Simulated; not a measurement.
ScF$_{3}$:
```cif
data_F3Sc
_chemical_formula_sum 'Sc1 F3'
_space_group_name_H-M_alt 'Pm-3m'
_space_group_IT_number 221
_space_group_name_Hall '-P 4 2 3'
_cell_length_a 4.06285
_cell_length_b 4.06285
_cell_length_c 4.06285
_cell_angle_alpha 90.000
_cell_angle_beta 90.000
_cell_angle_gamma 90.000
loop_
_atom_site_label
_atom_site_type_symbol
_atom_site_symmetry_multiplicity
_atom_site_Wyckoff_symbol
_atom_site_fract_x
_atom_site_fract_y
_atom_site_fract_z
_atom_site_occupancy
Sc1 Sc 1 a 0.00000 0.00000 0.00000 1
F1 F 3 d 0.00000 0.00000 0.50000 1
```

Relaxed with PBE (plane waves, PAW). Indices refer to the conventional cell of Pm-3m, a = b = c = 4.0628 Å, α = β = γ = 90.00°.

Simulate the powder diffraction pattern (Mo Kα, λ = 0.71073 Å; lines above 1 %) up to 2θ = 45°.

Simulated powder pattern, Mo Kα, λ = 0.71073 Å (kinematic, ideal powder, no thermal factors, no anomalous dispersion; the 30 strongest lines at most, above 1 %, up to 2θ = 45°):

```tsv
2θ (°)	d (Å)	I/Imax (%)	hkl
10.04	4.063	100	(100)
14.21	2.873	12	(110)
17.43	2.346	1.5	(111)
20.15	2.031	37	(200)
22.56	1.817	40	(210)
24.74	1.659	5.2	(211)
28.65	1.436	21	(220)
30.43	1.354	17	(221)+(300)
32.11	1.285	2.4	(310)
35.28	1.173	6.2	(222)
36.77	1.127	6.8	(320)
38.21	1.086	2.8	(321)
40.96	1.016	2.5	(400)
42.28	0.985	7.9	(410)+(322)
43.57	0.958	1.4	(411)+(330)
```

The workflow started from an entry of the Crystallography Open Database (COD, 300 K), which files this formula under 4 space groups. Its standing as an ambient phase is unchecked. The PBE relaxation kept the symmetry of its start; whether a distortion lowers the energy is not shown. No spin polarisation was allowed.

Potentials: the later of the program's two PAW sets.
